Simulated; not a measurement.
CaO:
```yaml
crystal:
  lattice:
    - [2.88812, 0.00000, 0.00000]
    - [0.00000, 2.88812, 0.00000]
    - [0.00000, 0.00000, 2.88812]
  atoms:
    - { symbol: Ca, position: [0.00000, 0.00000, 0.00000] }
    - { symbol: O, position: [0.50000, 0.50000, 0.50000] }
```

Tensor components refer to the Cartesian frame of this cell.

**Question.** Give the high-frequency dielectric tensor and the Born effective charge tensors of the independent atoms from DFPT, PBEsol (plane waves, PAW).

**Answer.** 
ε∞:
```
4.58  0.00  0.00
0.00  4.58  0.00
0.00  0.00  4.58
```
Z* of atom 1 (Ca), rows: field, columns: displacement, in e:
```
2.55  0.00  0.00
0.00  2.55  0.00
0.00  0.00  2.55
```
Z* of atom 2 (O), rows: field, columns: displacement, in e:
```
-2.55   0.00   0.00
 0.00  -2.55   0.00
 0.00   0.00  -2.55
```

Space group Pm-3m (CsCl type). This is a known high-pressure phase of the composition, computed here at zero pressure and temperature. Symmetry was held in the PBEsol relaxation. At this level the phase is dynamically unstable (imaginary phonons).

Potentials: the earlier of the program's two PAW sets. The files were generated under PBE; for other functionals the program regenerates the frozen cores, and for LDA and PBEsol the local potential too.
